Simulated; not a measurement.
Zr$_{2}$CF$_{2}$:
```xyz
5
Lattice="3.3031 0.0000 0.0000 -1.6516 2.8606 0.0000 0.0000 0.0000 37.0000" Properties=species:S:1:pos:R:3 pbc="T T F"
F      0.0000     1.9071    15.9362
Zr     1.6516     0.9535    17.2690
C      0.0000     0.0000    18.5000
Zr     0.0000     1.9071    19.7310
F      1.6516     0.9535    21.0638
```
The layer is periodic in x and y and isolated along z.

Relaxed with PBE. Special points in fractions of this cell's reciprocal vectors: Γ (0.000, 0.000, 0.000); M (0.500, 0.000, 0.000); K (0.333, 0.333, 0.000).

Problem. List the band energies nearest the Fermi level at these points for PBE (plane waves, PAW).

Solution. In eV from the Fermi level; about four levels below and three above (degenerate sets whole), none deeper than 8.9 eV; points with the same levels are listed once.

```csv
k,below,above
Γ,-6.88 -4.28 -3.08 -3.08,0.14 0.14 0.43
M,-4.35 -3.36 -3.05 -2.13,2.22 3.06 3.13
K,-6.89 -6.89 -4.10 -4.10 -3.38,0.39 1.18 1.18
```

Space group P-3m1 (M2XT2 MXene (fcc sites)-type). The layer was typed in or built on a layer type; whether it exists free-standing was not checked. The PBE relaxation kept the symmetry of its start; its stability against distortions is not shown here. No spin polarisation was allowed. Scalar-relativistic: spin–orbit coupling is off unless named, which matters more the heavier the elements.

Potentials: the later of the program's two PAW sets.
